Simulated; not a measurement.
Ge (diamond)

```
Ge
1.0
    0.00000     2.85003     2.85003
    2.85003     0.00000     2.85003
    2.85003     2.85003     0.00000
Ge
2
Cartesian
  2.85003   2.85003   2.85003
  4.27505   4.27505   4.27505
```

The slice is a {111} plane (indices of the conventional cell) through the point (0.750, 0.750, 0.750) (fractional), spanned by u = [100] and v = [-1 2 0] in vectors of this cell: u (4.03 Å) and v (6.98 Å, at 90° to u). It covers one period; positions are fractions (u, v).

The numbers are results of PBE-D3(BJ) (plane waves to 420 eV, PAW, scalar-relativistic), not measurements. k mesh 10×10×10. Inside the PAW spheres the values are not all-electron values, and peaks at nuclei hang on which shells count as valence. Ge was relaxed with its symmetry unable to fall. The relaxation of Ge began in C2/m and ended in this group.

Task: Sketch the valence electron density on this plane as a map.

Result: 
```
|864332223346|
|443333333334|
|333333433333|
|122233333222|
|011223332211|
|001123332110|
|001223332210|
|001234443210|
|112346864321|
|222358985322|
|223346864332|
|333334443333|
|433333333333|
|333222122233|
|332211011223|
|332110001123|
|332210001223|
|443210001234|
|864321112346|
|985322222358|
```
Scale: ten equal steps from -1.58 (start of '0') to 1.75 (end of '9'), in the order '0123456789'. Values: log₁₀ of the valence density in e/Å³. The map has 12 points along u (one character each, u = 0 at the left) and 20 along v (v = 0 in the bottom row). The scale is logarithmic, as a density can span decades between atoms and voids.
